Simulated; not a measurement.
An input:

Input:
```yaml
crystal:
  lattice:
    - [1.3636181414, 0.787285301, 8.6644929459]
    - [-1.3636181414, 0.787285301, 8.6644929459]
    - [0.0, -1.574570602, 8.6644929459]
  atoms:
    - { symbol: Cr, position: [0.6226753408, 0.6226753408, 0.6226753408] }
    - { symbol: Cr, position: [0.3773246592, 0.3773246592, 0.3773246592] }
    - { symbol: Rh, position: [0.1220870539, 0.1220870539, 0.1220870539] }
    - { symbol: Rh, position: [0.8779129461, 0.8779129461, 0.8779129461] }
    - { symbol: C, position: [0.0, 0.0, 0.0] }
kpoints:
  mp_grid: { grid: [17, 17, 17] }
hamiltonian:
  xc: r2scan
  pseudopotentials: { kind: paw }
scf:
  occupations: { method: gaussian, width: 0.05 }
relax:
  f_tol: 0.01
  max_steps: 60
  cell: { stress_tol: 0.03 }
output: { eigenvalues: true }
```

Q: How many symmetry operations and irreducible k-points will the run report?

A: 12 operations, 489 of 4913 k-points.

Q: With a cutoff of 500 eV, how many plane waves at Γ?

A: 1387.

It took around 7 core-minutes (rough) on shared server cores.

Space group R-3m. The workflow started from a Materials Project entry (that database holds measured and hypothetical structures alike); the Crystallography Open Database copy checked does not list it. Whether it is the stable phase at ambient conditions was not checked. The r²SCAN relaxation kept the symmetry of its start; whether a distortion lowers the energy is not shown. The run is not spin-polarised.

Potentials: the later of the program's two PAW sets.

The program is a plane-wave DFT code.
